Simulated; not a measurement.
## Mo2C: vacancy hop by nudged elastic band

The command:

```bash
dft run input.yaml --threads 4 --pin off --max-ram 8192MiB --backend cpu --events-out ev --progress --plain --runs-dir out
```

Input:

```yaml
crystal:
  lattice:
    - [9.58455, 0.0, 0.0]
    - [0.0, 6.097879, 0.0]
    - [0.0, 0.0, 5.27302]
  atoms:
    - { symbol: C, position: [0.00118142, 0.37916019, 0.24784387] }
    - { symbol: C, position: [0.25043082, 0.13152176, 0.75140645] }
    - { symbol: C, position: [0.00354308, 0.62096242, 0.74527194] }
    - { symbol: Mo, position: [0.12323423, 0.12994203, 0.0746935] }
    - { symbol: Mo, position: [0.13066077, 0.37291622, 0.5848686] }
    - { symbol: Mo, position: [0.37420321, 0.37519174, 0.91955214] }
    - { symbol: Mo, position: [0.37943987, 0.12744494, 0.41362717] }
    - { symbol: Mo, position: [0.37861793, 0.86732995, 0.92028262] }
    - { symbol: Mo, position: [0.37380011, 0.62035924, 0.41344725] }
    - { symbol: Mo, position: [0.12934217, 0.623209, 0.07949801] }
    - { symbol: Mo, position: [0.12314509, 0.86787265, 0.5790166] }
    - { symbol: C, position: [0.49628106, 0.37839565, 0.24677013] }
    - { symbol: C, position: [0.74978679, 0.13264367, 0.75267751] }
    - { symbol: C, position: [0.49925486, 0.62295036, 0.750923] }
    - { symbol: C, position: [0.75036255, 0.86894542, 0.24737979] }
    - { symbol: Mo, position: [0.62175337, 0.12872332, 0.08617211] }
    - { symbol: Mo, position: [0.62780048, 0.37826456, 0.58813728] }
    - { symbol: Mo, position: [0.87026543, 0.37375519, 0.92032426] }
    - { symbol: Mo, position: [0.87616084, 0.12906524, 0.41477872] }
    - { symbol: Mo, position: [0.87366978, 0.87611452, 0.92107683] }
    - { symbol: Mo, position: [0.87267988, 0.62240721, 0.41643367] }
    - { symbol: Mo, position: [0.62856053, 0.62906537, 0.0763142] }
    - { symbol: Mo, position: [0.62370077, 0.87557295, 0.58480611] }
kpoints:
  mp_grid: { grid: [2, 2, 3] }
magnetization:
  spin_polarized: false
scf:
  occupations: { method: cold, width: 0.15 }
hamiltonian:
  pseudopotentials: { kind: paw }
  xc: pbe
basis:
  ecutwfc: 420
neb:
  images: 3
  relax_end_points: true
  climbing: true
  f_tol: 0.05
  max_iterations: 40
  order_check: false
  final_atoms:
    - { symbol: C, position: [0.00118142, 0.37916019, 0.24784387] }
    - { symbol: C, position: [0.2504082, -0.12710755, 1.24999733] }
    - { symbol: C, position: [0.00354308, 0.62096242, 0.74527194] }
    - { symbol: Mo, position: [0.12323423, 0.12994203, 0.0746935] }
    - { symbol: Mo, position: [0.13066077, 0.37291622, 0.5848686] }
    - { symbol: Mo, position: [0.37420321, 0.37519174, 0.91955214] }
    - { symbol: Mo, position: [0.37943987, 0.12744494, 0.41362717] }
    - { symbol: Mo, position: [0.37861793, 0.86732995, 0.92028262] }
    - { symbol: Mo, position: [0.37380011, 0.62035924, 0.41344725] }
    - { symbol: Mo, position: [0.12934217, 0.623209, 0.07949801] }
    - { symbol: Mo, position: [0.12314509, 0.86787265, 0.5790166] }
    - { symbol: C, position: [0.49628106, 0.37839565, 0.24677013] }
    - { symbol: C, position: [0.74978679, 0.13264367, 0.75267751] }
    - { symbol: C, position: [0.49925486, 0.62295036, 0.750923] }
    - { symbol: C, position: [0.75036255, 0.86894542, 0.24737979] }
    - { symbol: Mo, position: [0.62175337, 0.12872332, 0.08617211] }
    - { symbol: Mo, position: [0.62780048, 0.37826456, 0.58813728] }
    - { symbol: Mo, position: [0.87026543, 0.37375519, 0.92032426] }
    - { symbol: Mo, position: [0.87616084, 0.12906524, 0.41477872] }
    - { symbol: Mo, position: [0.87366978, 0.87611452, 0.92107683] }
    - { symbol: Mo, position: [0.87267988, 0.62240721, 0.41643367] }
    - { symbol: Mo, position: [0.62856053, 0.62906537, 0.0763142] }
    - { symbol: Mo, position: [0.62370077, 0.87557295, 0.58480611] }
```

Origin of the cell: a database entry, scaled a little.

The cell is 2×1×1 cells of Mo2C with one C taken out; atom 2 (C) hops into the empty site, 3.07 Å away before the end points are relaxed. All atoms were shaken by about 0.02 Å first.

Output (shortened):

```
SCF iter   1: F=—  HF=-81054.351932 eV  Δρ=6.88e-3  dr2=5.45e-1
SCF iter   2: F=—  HF=-81054.340609 eV  S|Δr|=    0.00e0  Δρ=3.75e-3  dr2=1.86e-1
SCF iter   3: F=—  HF=-81054.334885 eV  S|Δr|=    0.00e0  Δρ=4.96e-4  dr2=3.43e-3
SCF iter   4: F=—  HF=-81054.334511 eV  S|Δr|=    0.00e0  Δρ=1.38e-4  dr2=2.73e-4
SCF iter   5: F=—  HF=-81054.334493 eV  S|Δr|=    0.00e0  Δρ=5.25e-5  dr2=1.06e-5
SCF iter   6: F=—  HF=-81054.334905 eV  S|Δr|=    0.00e0  Δρ=1.09e-5  dr2=3.58e-7
SCF iter   7: F=-81054.334904 eV  HF=-81054.334904 eV  S|Δr|=    0.00e0  Δρ=2.51e-6  dr2=2.26e-8
NEB iter   1: max|band force component| = 2.408e1 eV/Å  barrier→ = 13.6684 eV  barrier← = 13.6684 eV  Δτ_max = 0.2000 Å  (44 SCF iters)
NEB iter   2: max|band force component| = 8.828e0 eV/Å  barrier→ = 6.1879 eV  barrier← = 6.1879 eV  Δτ_max = 0.1555 Å  (24 SCF iters)
NEB iter   3: max|band force component| = 3.251e0 eV/Å  barrier→ = 4.3630 eV  barrier← = 4.3630 eV  Δτ_max = 0.0949 Å  (22 SCF iters)
NEB iter   4: max|band force component| = 9.376e-1 eV/Å  barrier→ = 3.9146 eV  barrier← = 3.9146 eV  Δτ_max = 0.0696 Å  (22 SCF iters)
NEB iter   5: max|band force component| = 2.205e-1 eV/Å  barrier→ = 3.8137 eV  barrier← = 3.8137 eV  CI = image 2  Δτ_max = 0.1395 Å  (19 SCF iters)
NEB iter   6: max|band force component| = 3.607e-1 eV/Å  barrier→ = 3.7868 eV  barrier← = 3.7868 eV  CI = image 2  Δτ_max = 0.0493 Å  (21 SCF iters)
NEB iter   7: max|band force component| = 1.848e-1 eV/Å  barrier→ = 3.7619 eV  barrier← = 3.7619 eV  CI = image 2  Δτ_max = 0.0701 Å  (18 SCF iters)
NEB iter   8: max|band force component| = 1.378e-1 eV/Å  barrier→ = 3.7606 eV  barrier← = 3.7606 eV  CI = image 2  Δτ_max = 0.0702 Å  (18 SCF iters)
NEB iter   9: max|band force component| = 1.278e-1 eV/Å  barrier→ = 3.7582 eV  barrier← = 3.7582 eV  CI = image 2  Δτ_max = 0.1397 Å  (18 SCF iters)
NEB iter  10: max|band force component| = 9.456e-2 eV/Å  barrier→ = 3.7603 eV  barrier← = 3.7603 eV  CI = image 2  Δτ_max = 0.1966 Å  (18 SCF iters)
NEB iter  11: max|band force component| = 1.581e-1 eV/Å  barrier→ = 3.7618 eV  barrier← = 3.7618 eV  CI = image 2  Δτ_max = 0.0635 Å  (21 SCF iters)
NEB iter  12: max|band force component| = 1.123e-1 eV/Å  barrier→ = 3.7600 eV  barrier← = 3.7600 eV  CI = image 2  Δτ_max = 0.0252 Å  (18 SCF iters)
NEB iter  13: max|band force component| = 6.951e-2 eV/Å  barrier→ = 3.7557 eV  barrier← = 3.7557 eV  CI = image 2  Δτ_max = 0.0269 Å  (18 SCF iters)
NEB iter  14: max|band force component| = 4.555e-2 eV/Å  barrier→ = 3.7548 eV  barrier← = 3.7548 eV  CI = image 2  Δτ_max = 0.0000 Å  (16 SCF iters)
--- NEB band (5 images, 14 band iterations, 297 SCF iterations, 58 more in tests of the images' electronic states and relaxations of end points) ---
  forward barrier  = 3.754834 eV
  backward barrier = 3.754831 eV
  lagrangian_above_aufbau_ev (what the smearing adds, to first order; not taken off the barriers): saddle image +0.000694 eV, end points +0.000089 and +0.000403 eV
  climbing image's point = of an order that was not read
  energies are F+E_penalty+E_count in eV, relative to image 0
  image     s (Å)  Δ vs image 0  max|band force component| (eV/Å)
      0    0.0000      0.000000                                 —
      1    1.0210      2.749039                          2.299e-2
  *   2    2.0420      3.754834                          4.555e-2
      3    2.9383      2.173640                          1.210e-2
      4    3.8347      0.000003                                 —
```

The converged band:

```json
{"image": "0", "path over all atoms (Å)": "0.00", "ΔF (eV)": "0.000", "C x": "2.40", "y": "0.74", "z (Å)": "3.95"}
{"image": "1", "path over all atoms (Å)": "1.02", "ΔF (eV)": "2.749", "C x": "2.39", "y": "0.37", "z (Å)": "4.59"}
{"image": "2", "path over all atoms (Å)": "2.04", "ΔF (eV)": "3.755", "C x": "2.39", "y": "-0.10", "z (Å)": "5.39"}
{"image": "3", "path over all atoms (Å)": "2.94", "ΔF (eV)": "2.174", "C x": "2.40", "y": "-0.48", "z (Å)": "6.07"}
{"image": "4", "path over all atoms (Å)": "3.83", "ΔF (eV)": "0.000", "C x": "2.40", "y": "-0.74", "z (Å)": "6.59"}
```

Highest image (2), forces in eV/Å:

```xyz
23
Lattice="9.585 0.000 0.000 0.000 6.098 0.000 0.000 0.000 5.273" Properties=species:S:1:pos:R:3:forces:R:3 pbc="T T T" image=2
C    -0.069    2.558    1.412    0.004    0.005   -0.002
C     2.387   -0.095    5.385   -0.031   -0.024   -0.034
C     0.083    3.965    4.014   -0.001    0.007    0.003
Mo    0.871    0.956    0.552   -0.013   -0.006    0.019
Mo    1.197    2.394    3.116   -0.007   -0.011    0.002
Mo    3.496    2.085    4.763    0.003    0.024    0.008
Mo    3.571    0.440    2.012    0.023    0.005    0.016
Mo    3.937    5.151    4.702    0.034   -0.014    0.024
Mo    3.608    3.709    2.146    0.012    0.003   -0.019
Mo    1.272    3.982    0.473    0.002    0.003    0.005
Mo    1.260    5.710    3.299   -0.007    0.005    0.007
C     4.715    2.149    1.227   -0.008   -0.001    0.000
C     7.167    0.768    3.957    0.009   -0.001   -0.002
C     4.854    3.531    3.849   -0.005    0.009   -0.010
C     7.219    5.344    1.291   -0.009   -0.005    0.005
Mo    5.944    0.614    0.373   -0.005   -0.001    0.002
Mo    5.957    2.157    2.921    0.000    0.006   -0.004
Mo    8.327    2.436    4.874   -0.004    0.015   -0.002
Mo    8.382    0.822    2.261    0.007   -0.006   -0.010
Mo    8.441    5.500    4.873    0.009   -0.007   -0.008
Mo    8.432    3.954    2.325    0.004   -0.006    0.006
Mo    6.053    3.679    0.385   -0.012    0.000   -0.004
Mo    6.004    5.281    2.986   -0.006    0.002   -0.002
```

Barrier of this path: 3.75 eV forwards, 3.75 eV backwards, after 14 band iterations.

Caveats: no moments, though an odd count or open d shells may carry them; the k mesh is coarse if the cell is a metal; a small cell with a neutral vacancy and no spin, whose shape can make like sites unlike; the cell is held at a rescaled volume, and strain moves barriers; the hop was drawn among near neighbours and need not be the easiest path; few images and a loose tolerance, and neither the top nor the ends were tested for their order.

The run took 5 min on 4 threads of Intel(R) Xeon(R) 6975P-C (Granite Rapids), on a shared host, peak memory 2.1 GiB, from the program's own first density.
